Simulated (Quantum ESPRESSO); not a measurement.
```yaml
crystal:
  lattice:
    - [-3.81320, 3.81320, 5.45101]
    - [3.81320, -3.81320, 5.45101]
    - [3.81320, 3.81320, -5.45101]
  atoms:
    - { symbol: Cs, position: [0.75000, 0.25000, 0.50000] }
    - { symbol: Cs, position: [0.25000, 0.75000, 0.50000] }
    - { symbol: Ca, position: [0.00000, 0.00000, 0.00000] }
    - { symbol: Ca, position: [0.50000, 0.50000, 0.00000] }
    - { symbol: Cl, position: [0.72405, 0.22405, 0.94810] }
    - { symbol: Cl, position: [0.27595, 0.77595, 0.05190] }
    - { symbol: Cl, position: [0.22405, 0.27595, 0.50000] }
    - { symbol: Cl, position: [0.77595, 0.72405, 0.50000] }
    - { symbol: Cl, position: [0.25000, 0.25000, 0.00000] }
    - { symbol: Cl, position: [0.75000, 0.75000, 0.00000] }
```
Geometry: a computed entry of the Materials Project; it was not checked against measured cells. It is CsCaCl3 in I4/mcm; whether this form has been observed was not checked. Stability against distortions was not tested.

A lattice sum over point charges, one formal value an element (Cs +1, Ca +2, Cl -1), with no Sternheimer factor, costs far less than a self-consistent run. Taken along the main axis of each site's self-consistent tensor, it gives:

```csv
site,"V along that axis, point charges (a.u.)"
"Cs (atoms 1, 2)",-0.001
"Ca (atoms 3, 4)",0.001
"Cl1 (atoms 5, 6, 7, 8)",0.039
"Cl2 (atoms 9, 10)",0.039
```

Problem. How do the values of PBE PAW (JTH datasets; density from pw.x of a modified build of Quantum ESPRESSO, gradients reconstructed from it by a script) compare?

Solution. 
```
site  Vzz, PAW (a.u.)  PAW over point charges
----  ---------------  ----------------------
Cs             -0.108                       –
Ca              0.022                       –
Cl1             0.412                      11
Cl2             0.419                      11
```
  Cores are frozen. Against all-electron runs on small test molecules, this scheme's |Vzz| missed by −3 to −9 % on Cl. Cs, Ca had no test against all-electron runs. Spin–orbit coupling is left out, a limit on Cs.
